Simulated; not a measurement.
An input:

Input:
```yaml
crystal:
  lattice:
    - [0.0, 2.8576471596, -2.8739743425]
    - [0.0, 2.8576471596, 2.8739743425]
    - [3.9637703772, 0.0, 0.0]
  atoms:
    - { symbol: Ba, position: [0.0049803115, 0.9950196885, 0.0] }
    - { symbol: Ti, position: [0.5205317196, 0.4794682804, 0.5] }
    - { symbol: O, position: [0.9767800053, 0.5094199854, 0.5] }
    - { symbol: O, position: [0.4905800146, 0.0232199947, 0.5] }
    - { symbol: O, position: [0.487017949, 0.512982051, 0.0] }
kpoints:
  mp_grid: { grid: [7, 7, 7] }
hamiltonian:
  xc: r2scan
  pseudopotentials: { kind: paw }
scf:
  occupations: { method: gaussian, width: 0.01 }
relax:
  f_tol: 0.01
  max_steps: 60
  cell: { stress_tol: 0.015 }
output: { eigenvalues: true }
```

**Question.** How many symmetry operations and irreducible k-points will the run report?

**Answer.** 4 operations, 64 of 343 k-points.

**Question.** With a cutoff of 500 eV, how many plane waves at Γ?

**Answer.** 1679.

It took about 40 core-seconds (a rough figure) on shared server cores.

Space group Amm2. This is the orthorhombic phase of BaTiO₃, which on cooling lies between the tetragonal phase and the rhombohedral low-temperature one. It is computed here at zero pressure and temperature. The cell was relaxed with r²SCAN under the symmetry of its start; whether a distortion lowers the energy is not shown. The run is not spin-polarised. Scalar-relativistic: spin–orbit coupling is off unless named, which matters more the heavier the elements.

Potentials: the later of the program's two PAW sets.

The program is a plane-wave DFT code.
